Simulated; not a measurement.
InSe under strain: In-115 nuclear quadrupole resonance

Cell: an entry of the Crystallography Open Database (COD), relaxed with PBE at fixed cell and then changed (z compressed by 1 %, ions relaxed).

```yaml
crystal:
  lattice:
    - [4.05000, 0.00000, 0.00000]
    - [-2.02500, 3.50740, 0.00000]
    - [0.00000, 0.00000, 16.76070]
  atoms:
    - { symbol: In, position: [0.33333, 0.66667, 0.16667] }
    - { symbol: In, position: [0.66667, 0.33333, 0.66667] }
    - { symbol: In, position: [0.33333, 0.66667, 0.33333] }
    - { symbol: In, position: [0.66667, 0.33333, 0.83333] }
    - { symbol: Se, position: [0.33333, 0.66667, 0.59060] }
    - { symbol: Se, position: [0.66667, 0.33333, 0.09060] }
    - { symbol: Se, position: [0.33333, 0.66667, 0.90940] }
    - { symbol: Se, position: [0.66667, 0.33333, 0.40940] }
```

Atoms are numbered from 1 in the order listed; like atoms form one site, named after its first atom.

The numbers come from a DFT calculation (PBE, plane waves and PAW, scalar-relativistic, 420 eV cutoff, Γ-centred 13×13×3 k-points, Fermi–Dirac smearing 0.05 eV).

In-115: I = 9/2, Q = 772.0 mb (year-2017 value). Static lattice, zero field.

Q: The simulated lines lie at 8.46, 16.9, 25.4, 33.8 MHz. What are |C_Q|, η and |V_zz| at In?

A: For I = 9/2 and η = 0 the lines are |C_Q|/24 times 1, 2, 3 and 4; η shifts the lowest up most. Here |C_Q| = 203 MHz, η = 0.00 and |V_zz| = 10.88 × 10²¹ V/m². The calculation gives V_zz negative; the lines don't show the sign. The site has 3 Se at 2.66 Å; also 1 In at 2.79 Å.

An axis of threefold or higher order runs through In, so V_zz lies along it and η is zero.

Without spin–orbit coupling (the program notes it for In) the gradients can shift by some per cent, and by up to a factor of two, as the program warns. With a gap of 0.3 eV under a smearing of 0.05 eV the band edges are partly filled, so small gradients can hang on the smearing and the k-mesh.

Time and hardware: the run behind this (8 atoms in its input) took 73 s on one thread of Intel Xeon 6975P-C (Granite Rapids), with a peak memory of 0.93 GiB. Command: `dft run input.yaml --threads 1 --pin off --max-ram 3072MiB --backend cpu --events-out ev --progress --plain --runs-dir out`. The host was shared, and the program was a development build.
